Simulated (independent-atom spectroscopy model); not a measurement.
**X-ray fluorescence of CaMnF₅**

Material: CaMnF₅, density 3.115 g/cm³ (from a DFT-relaxed cell). Calculated with the Sherman equation for a thick sample under monochromatic light: primary fluorescence only, ideal detector. Only a fixed set of main lines is modelled (Kα, Kβ; from Sc Lℓ, Lη, Lα, Lβ1-4,6,15, Lγ1-3; from Gd Mα and Mβ, which are rough), and Siegbahn partners within 80 eV are merged at their weighted mean. Lines under 1 keV or 0.3 % are left out.

Conditions: 17.479 keV photons, incidence 90°, take-off 30° from the surface.

| energy (keV) | assignment | relative intensity | depth (μm) |
| --- | --- | --- | --- |
| 3.690 | Ca Kα1,2 | 15.0 | 8.1 |
| 4.013 | Ca Kβ1,3 | 2.4 | 10 |
| 5.895 | Mn Kα1,2 | 100.0 | 12 |
| 6.490 | Mn Kβ1,3 | 17.1 | 16 |

The depth is the 1/e sampling depth of each line in this geometry.

**Question.** How do the shares of the listed intensity compare with the atomic fractions?

**Answer.** Mn: 87.1 % of the intensity, 14.3 % of the atoms; Ca: 12.9 % of the intensity, 14.3 % of the atoms. Excitation, fluorescence yield and absorption in the matrix differ from line to line. No peak is listed for F (not excited, outside the range or under the cut).
